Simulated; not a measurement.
Input file of a DFT run on Pa2N with the program:

```yaml
crystal:
  lattice:
    - [0.0, 2.9466939753, 2.9466939753]
    - [2.9466939753, 0.0, 2.9466939753]
    - [2.9466939753, 2.9466939753, 0.0]
  atoms:
    - { symbol: Pa, position: [0.25, 0.25, 0.25], spin: 0.05 }
    - { symbol: Pa, position: [0.75, 0.75, 0.75], spin: 0.05 }
    - { symbol: "N", position: [0.0203618022, 0.0203618022, -0.0203618022] }
basis:
  ecutwfc: 420
  ecutrho_ratio: 4
kpoints:
  mp_grid: { grid: [10, 10, 10] }
hamiltonian:
  xc: pbesol
scf:
  occupations: { method: gaussian, width: 0.05 }
  lower_state_search: "off"
output:
  forces: true
  stress: true
  eigenvalues: true
  populations: true
magnetization:
  spin_polarized: true
checkpoint:
  read: start.run
```

The folder start.run holds the converged state of an earlier run on the same cell; the run starts from that state's density and uses only the symmetry operations that the state has.

This is a trial structure made by placing the elements on a prototype's sites, so it needn't be the stable form.

**Question.** What will the run give?

**Answer.** Pressure 0.7 GPa, gap on the mesh zero (metallic), no spin moment left, largest force component 0.394 eV/Å (PBEsol, scalar-relativistic).

What the program printed, in part:

```
band count auto-derived: 34 (N_el = 31.0; filled up to band 16; 20 by the electrons, moments and atoms)
Pseudopotentials: kind: paw
Pseudopotential: Pa, paw, valence charge 13, recommended cutoff 420 eV (normal), Pa.paw
Pseudopotential: N, paw, valence charge 5, recommended cutoff 420 eV (normal), N.paw
Crystal: 3 atoms, lattice volume = 51.172 Å³
Basis set: ecut = 420 eV, 965 PW (Γ), exchange–correlation on 60×60×60 points (8 copies of the dense FFT grid, shifted against one another)
Bands: 34, of which v1, the nominal top of the filled ones, is band 16 counted from 1 (15 counted from 0)
Symmetry: 8 space group operations
Space group: I4mm (ITA 107), of the structure as read, at distance tolerance 3.7e-5 Å
Magnetic group: BNS 107.227 (UNI 887), of the structure as read, at distance tolerance 3.7e-5 Å
k-points: 102 of 1000 (time reversal used)
Initial density: read from a saved state, or passed on in memory by an earlier SCF of this step, an earlier step, the calling program or the single point that the run made first, carried with its atoms to this geometry
Starting moments: Σ|m| = 0.1 μB on 2 of 3 sites; this step starts from the density that it was given
Initial wavefunctions: pseudopotential atomic-orbital guess
Functional: x = pbesol(κ = 0.804, μ = 0.12346), c = pbesol(β = 0.046)
iter 1 solved again at ethr=3.48e-5 eV; its pass at ethr=3.10e-3 eV (dr2=1.08e-2 eV) is discarded
```

```
SCF iter   1: F=—  HF=-27312.748796 eV  |F-HF|=—  |Δ(HF+E_count)|=         —  Δρ=3.10e-3 (↑3.10e-3 ↓3.10e-3)  dr2=1.08e-2  dr2_m=9.84e-12  M= 0.000 μB ∫|m|=0.000 μB
SCF iter   2: F=—  HF=-27312.748284 eV  |F-HF|=—  |Δ(HF+E_count)|=   5.11e-4  Δρ=2.32e-3 (↑2.32e-3 ↓2.32e-3)  dr2=6.20e-3  dr2_m=6.29e-12  M= 0.000 μB ∫|m|=0.000 μB
SCF iter   3: F=—  HF=-27312.747693 eV  |F-HF|=—  |Δ(HF+E_count)|=   5.91e-4  Δρ=2.24e-4 (↑2.24e-4 ↓2.24e-4)  dr2=8.74e-5  dr2_m=2.47e-13  M= 0.000 μB ∫|m|=0.000 μB
SCF iter   4: F=—  HF=-27312.747671 eV  |F-HF|=—  |Δ(HF+E_count)|=   2.27e-5  Δρ=9.34e-5 (↑9.34e-5 ↓9.34e-5)  dr2=1.97e-5  dr2_m=2.91e-14  M= 0.000 μB ∫|m|=0.000 μB
SCF iter   5: F=—  HF=-27312.747668 eV  |F-HF|=—  |Δ(HF+E_count)|=   2.73e-6  Δρ=3.64e-5 (↑3.64e-5 ↓3.64e-5)  dr2=2.36e-6  dr2_m=1.41e-14  M= 0.000 μB ∫|m|=0.000 μB
SCF iter   6: F=—  HF=-27312.747668 eV  |F-HF|=—  |Δ(HF+E_count)|=   1.89e-7  Δρ=9.64e-6 (↑9.64e-6 ↓9.64e-6)  dr2=1.77e-7  dr2_m=1.03e-14  M= 0.000 μB ∫|m|=0.000 μB
SCF iter   7: F=-27312.747668 eV  HF=-27312.747668 eV  |F-HF|=5.33e-9  |Δ(HF+E_count)|=   9.12e-9  Δρ=2.53e-6 (↑2.53e-6 ↓2.53e-6)  dr2=1.32e-8  dr2_m=5.60e-15  M= 0.000 μB ∫|m|=0.000 μB
```

```
SCF 1 converged in 7 iterations: F = -27312.747668 eV  dr2 = 1.32e-8
SCF converged after 7 iterations
Magnetization:  0.0000 μB (15.5000 up, 15.5000 down)
Absolute magnetization: 0.0000 μB (∫|ρ↑−ρ↓|, with the PAW one-centre terms)
Per-site moments (μB) at R_I (Å): [(0.00000, 1.02488), (0.00000, 1.02488), (0.00000, 1.02488)]
Free energy (F): -27312.747668 eV
E sigma→0 (E₀):  -27312.743535 eV
Entropy (-TS):   -0.008265 eV (-2.755 meV/atom)
Fermi energy:    21.321862 eV
--- Forces (eV/Å), atoms counted from 1 ---
  atom   1  Pa     0.00000000     0.00000000     0.19700768
  atom   2  Pa     0.00000000     0.00000000     0.19700768
  atom   3  N      0.00000000     0.00000000    -0.39400667
--- Stress (GPa, compression-positive) ---
        0.666114       0.000000       0.000000
        0.000000       0.666114       0.000000
        0.000000       0.000000       0.666311
  P = ⅓ Tr σ = 0.6662 GPa (6.662 kbar)
--- Löwdin populations: 3 sites ---
  site symbol       q [e]    m [muB]
     0     Pa     12.8872     0.0000
     1     Pa     12.8872     0.0000
     2      N      5.1456     0.0000
```

Absolute energies hang on the potentials; compare differences alone.

Scalar-relativistic only: spin–orbit splittings of the heavy atoms' levels are missing. The starting moments died out; a magnetic state reached from other starts isn't excluded.

Time and hardware: of two timed runs behind this (inputs of 3 atoms), the shorter needed 9 s of wall time and the longer 9.3 s, on 4 threads (processor not recorded). For example: PBEsol single point, 9.3 s. The program was a development build.
